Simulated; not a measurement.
# Structures of BeTl: which is lowest?

Plane-wave DFT with scalar-relativistic PAW potentials, cutoff 420 eV, Γ-centred meshes chosen by cell and gap, Gaussian smearing with energies taken to zero width. Every cell was relaxed (cell and atoms) in a run of its own, within the symmetry of its start. Functional: PBEsol.

Relaxed structures (starts from databases or built by putting these elements on another compound's sites):
A. P4/mmm, 2 atoms in the computed cell, a = 3.107 Å, c = 3.775 Å; sites (symmetry × multiplicity) Be 4/mmm × 1, Tl 4/mmm × 1; start: built
B. Pm-3m, 2 atoms in the computed cell, a = 3.318 Å; sites (symmetry × multiplicity) Be m-3m × 1, Tl m-3m × 1; start: built

Question: Rank them by energy. Could pressure change the order?

Answer:
```csv
structure,group,E − E(lowest) (meV/atom),V (Å³/atom),gap on mesh (eV)
A,P4/mmm,0.0,18.22,0.00
B,Pm-3m,1.8,18.26,0.00
```

A and B are level within the 5 meV/atom that separate runs leave open. The two lowest differ in volume by under 3 %, too little for a first-order estimate of what pressure does to that pair (other pairs aren't weighed here). Other structures may lie lower than all of these, and vibrations aren't counted.

Spin-orbit coupling is left out, which matters for the bands of heavy elements. For Tl, Pb and Bi spin-orbit coupling shifts energies too.

Timing: of two timed runs behind this (PBEsol cell relaxation; inputs of 2 atoms), the shorter took 9.1 s of wall time and the longer 29 s, on one thread of Arm Neoverse V1 (where recorded). Launch command of the longer: `dft run input.yaml --threads 1 --pin off --max-ram 1331MiB --backend cpu --events-out ev --progress --plain --runs-dir out`. Some hosts were shared, so the times are rough. The program was a development build.
